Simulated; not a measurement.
With the unnamed program at the PBEsol level (PAW), Sc₂Si₂O₇ in the monoclinic phase (C2/m; Pearson symbol mS22) relaxes to a = 6.479 Å, b = 8.489 Å, c = 4.695 Å, β = 102.7°. Si has 4 nearest neighbours from 1.62 Å (tetrahedral); O on 2c has 2 nearest neighbours from 1.62 Å (linear). Against the elements it lies at -3.21 eV/atom, with no fitted shifts.

It is gapped at this level: 4.43 eV (indirect). HSE06 on the same cell gives 6.45 eV. Electrons at the band edge weigh 1.6, 1.8, 2.4 mₑ (principal values).

The bulk modulus is 161 GPa. The elastic constants imply a Debye temperature near 683 K. Born charges are Sc +3.72, Si +3.68, O -2.19 to -2.00 e.

The workflow started from a Materials Project entry (that database holds measured and hypothetical structures alike); the Crystallography Open Database files this formula in space group No. 12, but the cells were not matched. Its standing as an ambient phase is unchecked. The PBEsol relaxation kept the symmetry of its start; whether a distortion lowers the energy is not shown. The run is not spin-polarised. The references are the lowest solids computed at this level, not always the standard phases (solids in place of the gases).

Potentials: the later of the program's two PAW sets.
